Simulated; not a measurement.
The relaxed structure here is a generated cell of Ge2Mo: the first start was made by a random draw of sites in a space group, and the end was not matched to a known phase here, so it may be hypothetical.

The end point of a relaxation of Ge2Mo. Space group P6/mmm (No. 191). Calculation: r2SCAN (plane waves to 500 eV, PAW, scalar-relativistic).

```cif
data_Ge2Mo
_chemical_formula_sum 'Ge2 Mo1'
_space_group_name_H-M_alt 'P 1'
_space_group_IT_number 1
_cell_length_a 4.72664
_cell_length_b 4.72664
_cell_length_c 2.58303
_cell_angle_alpha 90.000
_cell_angle_beta 90.000
_cell_angle_gamma 120.000
loop_
_space_group_symop_operation_xyz
  'x, y, z'
loop_
_atom_site_label
_atom_site_type_symbol
_atom_site_fract_x
_atom_site_fract_y
_atom_site_fract_z
_atom_site_occupancy
Ge1 Ge 0.66667 0.33333 0.00000 1
Ge2 Ge 0.33333 0.66667 0.00000 1
Mo1 Mo 0.00000 0.00000 0.00000 1
```

| Property | Result |
|---|---|
| Volume per atom | 16.66 Å³ |
| Band gap | zero (metallic) |
| Density of states at the Fermi level | about 0.67 states/eV/atom (0.05 eV Fermi–Dirac broadening, 11×11×18 k-mesh) |
| Shortest distances | Ge–Ge 2.58 Å; Mo–Mo 2.58 Å; Ge–Mo 2.73 Å |
| k-mesh | 11×11×18 |

Band energies at high-symmetry points (eV from the Fermi level; labels of this space group; no spin-orbit coupling), from −5 eV up to 3.2 eV:

```
point                                        energies
-----  ----------------------------------------------
Γ                         -3.53 -0.26 -0.26 2.80 2.80
M         -4.74 -4.29 -3.30 -1.99 1.12 2.61 2.78 2.97
K               -3.46 -2.08 -2.08 2.68 2.68 2.75 2.75
A                 -2.79 -2.79 -2.42 -2.42 -1.30 -0.96
L                  -3.21 -2.63 -1.10 -0.95 -0.45 0.01
H      -4.89 -4.89 -3.19 -0.55 -0.55 -0.07 -0.07 2.27
```

No spin polarisation in the result.

The run could not lose the symmetry of its start, so the end can be a saddle point.

All atoms sit on sites fixed by symmetry, so only the cell could relax.
